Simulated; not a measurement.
Na$_{2}$S:
```xyz
3
Lattice="0.0000 3.2839 3.2839 3.2839 0.0000 3.2839 3.2839 3.2839 0.0000" Properties=species:S:1:pos:R:3 pbc="T T T"
Na     1.6420     1.6420     1.6420
Na     4.9259     4.9259     4.9259
S      0.0000     0.0000     0.0000
```

Relaxed with PBE. Special points in fractions of this cell's reciprocal vectors: Γ (0.000, 0.000, 0.000); X (0.500, 0.000, 0.500); U (0.625, 0.250, 0.625); K (0.375, 0.375, 0.750); L (0.500, 0.500, 0.500); W (0.500, 0.250, 0.750).

Q: List the band energies nearest the valence-band maximum at these points for DFT-PBE with PAW potentials.

A: In eV from the valence-band maximum; about four levels below and three above (degenerate sets whole), none deeper than 8.9 eV; points with the same levels are listed once.

```csv
k,below,above
Γ,0.00 0.00 0.00,2.45 7.68 7.68 7.68
X,-1.45 -0.45 -0.45,3.84 5.96 8.36
U,-1.21 -0.92 -0.35,4.53 6.36 7.78
L,-1.62 -0.13 -0.13,4.74 6.40 7.11 7.11
W,-1.00 -1.00 -0.57,4.80 7.15 7.15
```

Space group Fm-3m (anti-fluorite). The PBE relaxation kept the symmetry of its start.

Potentials: the later of the program's two PAW sets.
